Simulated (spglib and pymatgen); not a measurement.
Space group P4₂/mnm (No. 136); a = 4.9950 Å, b = 4.9950 Å, c = 3.4090 Å, α = 90.00°, β = 90.00°, γ = 90.00°

| atom | site | symmetry | x | y | z |
|---|---|---|---|---|---|
| Pb | 2a | m.mm | 0.0000 | 0.0000 | 0.0000 |
| O | 4f | m.2m | 0.3074 | 0.3074 | 0.0000 |

### Question
Do the factor-group analysis of the Γ-point phonons.

### Answer
Point group 4/mmm, 6 atoms in the primitive cell, 18 modes. Γ = A1g + A2g + B1g + B2g + Eg + 2A2u + 2B1u + 4Eu. Acoustic: A2u + Eu. IR active: A2u + 3Eu. Raman active: A1g + B1g + B2g + Eg. Silent: A2g + 2B1u. (Labels as in phonopy's character tables, standard setting.)

### Question
State what symmetry allows for the dielectric, piezoelectric and elastic tensors.

### Answer
* **Point group**: 4/mmm
* **Centre of inversion**: yes
* **Chiral (Sohncke) group**: no
* **Spontaneous polarisation**: forbidden
* **Dielectric tensor**: 2 independent; non-zero ε11, ε22, ε33
* **Piezoelectric tensor**: all zero
* **Elastic tensor**: 6 independent; non-zero C11, C12, C13, C22, C23, C33, C44, C55, C66

(Cartesian frame: a along x, b in the xy plane; Voigt indices.)

The structure is the DFT-relaxed one (GGA, GGA+U or r2SCAN) of Materials Project entry mp-20725. (spglib and pymatgen; tolerance 0.01 Å.)
